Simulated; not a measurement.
**Property card for Nb2N**

Nb2N:
```
Nb2N
1.0
    3.11539     0.00000     0.00000
   -1.55770     2.69801     0.00000
    0.00000     0.00000     4.79790
Nb N
2 1
Direct
  0.66667   0.33333   0.25416
  0.33333   0.66667   0.74584
  0.00000   0.00000   0.50000
```

Space group P-3m1 (No. 164), anti-CdI2 type; conventional cell a = 3.1154 Å, b = 3.1154 Å, c = 4.7979 Å, α = 90.00°, β = 90.00°, γ = 120.00°.

Method: plane-wave PAW PBEsol. Geometry: relaxed at this level of theory. Other levels are named where they apply.

### Cell and energy

```
Quantity                                                      Result
-----------------------------------------------------  -------------
Volume per atom                                             13.44 Å³
Density                                                   8.23 g/cm³
Formation energy from the elements (no fitted shifts)  -0.94 eV/atom
```

### Electronic structure

```
Item                                                                         Value
------------------------------------  --------------------------------------------
Electronic character                                             metallic (no gap)
Density of states at the Fermi level  0.36 states/eV per atom (mean over ±0.08 eV)
Gap with spin–orbit coupling                                       none (metallic)
```

### Mechanics

```
Property                                                                                                   Value
--------------------------------------------  ------------------------------------------------------------------
Bulk modulus (Birch–Murnaghan fit)                                                                       246 GPa
Pressure derivative B′                                                                                       4.7
Elastic constants (relaxed ions, GPa)         C11 = 438, C12 = 113, C13 = 178, C14 = -35.9, C33 = 420, C44 = 101
Mechanical stability                                                      stable (all eigenvalues of C positive)
Hill bulk and shear moduli                                                                       248 and 121 GPa
Young's modulus                                                                                          313 GPa
Poisson's ratio                                                                                             0.29
Debye temperature from the elastic constants                                                               536 K
```

### Phonons

```
Item                                           Result
-----------------------------  ----------------------
Highest zone-centre frequency                548 cm⁻¹
Zone-centre stability          no imaginary mode at Γ
```

The workflow started from a Materials Project entry (that database holds measured and hypothetical structures alike); the Crystallography Open Database copy checked does not list it. Its standing as an ambient phase is unchecked. The PBEsol relaxation kept the symmetry of its start. The run is not spin-polarised. With an odd number of electrons in the cell and no spin polarisation, the count alone makes it a metal. As this level gives no gap, shear constants depend on the k-mesh and smearing (Fermi–Dirac, 0.1 eV here). As this level gives no gap, phonon frequencies hold no LO–TO term and depend on the k-mesh and smearing (Fermi–Dirac, 0.1 eV here). The references are the lowest solids computed at this level, not always the standard phases (solids in place of the gases). Spin–orbit coupling is left out wherever it is not named.

Potentials: the later of the program's two PAW sets.
